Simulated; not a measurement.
# How far is this YAl₃N₄ from the hull?

Theory: DFT PBE, scalar-relativistic, plane waves, PAW. Settings: cutoff 420 eV, Γ-centred meshes spaced at most about 0.3 Å⁻¹ (2π included), Gaussian smearing. No spin polarisation.

The zero of energy is the elements' standard structures at the same level (N₂ as a molecule); no fitted shifts are applied.

These are static total energies at zero pressure.

The competitors are the elements and 9 reference phases of this chemical system (from databases or known types, among them AlN, Y2Al, Y2AlN3, Y3Al2, YAl, YAl2, YAl2N3, YAl3), relaxed at the same level; other known phases may be missing.

The candidate was reached from: Y and Al ordered on zinc blende sites.

```xyz
8
Lattice="4.6319 0.0000 0.0000 0.0000 4.6319 0.0000 0.0000 0.0000 4.6319" Properties=species:S:1:pos:R:3 pbc="T T T"
Y     2.3159    2.3159    2.3159
Al    2.3159    0.0000    0.0000
Al    0.0000    0.0000    2.3159
Al    0.0000    2.3159    0.0000
N     3.5766    1.0552    3.5766
N     3.5766    3.5766    1.0552
N     1.0552    1.0552    1.0552
N     1.0552    3.5766    3.5766
```

Question: Where does it stand against these competitors?

Answer: Not stable. Its formation energy is -1.179 eV/atom. The lowest competing mixture at this composition is this:

| phase | space group | source | share of atoms | ΔE_f (eV/atom) |
| --- | --- | --- | --- | --- |
| AlN | P6_3mc (No. 186) | COD | 0.7500 | -1.368 |
| YN | Fm-3m (No. 225) | textbook type | 0.2500 | -1.699 |

The mixture lies at -1.451 eV/atom, and the candidate lies 0.27 eV/atom above it. The candidate matches no cell in the subsets of the Crystallography Open Database and the Materials Project at hand. The margin is far too high for a likely synthesis.
